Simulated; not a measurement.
A starting guess for ZrTa:

```xyz
4
Lattice="1.7557 -5.3385 0.0000 1.7557 5.3385 0.0000 0.0000 0.0000 4.4064" Properties=species:S:1:pos:R:3 pbc="T T T"
Zr     1.7557    -1.4841     1.1016
Ta     1.7557    -4.4630     1.1016
Zr     1.7557     1.4841     3.3048
Ta     1.7557     4.4630     3.3048
```

Task: What pressure and largest force component does DFT-PBE with PAW potentials find here?

Result: 5.5 GPa and 0.52 eV/Å.

Task: Cell and atoms are relaxed under the start's symmetry. What changes?

Result: The volume grows by 0.5 % and the energy changes by -206 meV/atom; space group Cmcm. Structure at the end of this first relaxation, on a coarse k-mesh:
```xyz
4
Lattice="1.4761 -5.7367 0.0000 1.4761 5.7367 0.0000 0.0000 0.0000 4.9016" Properties=species:S:1:pos:R:3 pbc="T T T"
Zr     1.4761    -2.0478     1.2254
Ta     1.4761    -4.9952     1.2254
Zr     1.4761     2.0478     3.6762
Ta     1.4761     4.9952     3.6762
```

The start of the workflow was typed in or built on a structure type; neither database checked (COD, Materials Project) lists it. Whether it is the stable phase at ambient conditions was not checked. Symmetry was held in the PBE relaxation; whether a distortion lowers the energy is not shown. The run is not spin-polarised. Its formation energy is positive at this level, so the cell may be metastable or incomplete. Scalar-relativistic: spin–orbit coupling is off unless named, which matters more the heavier the elements.

Potentials: the later of the program's two PAW sets.
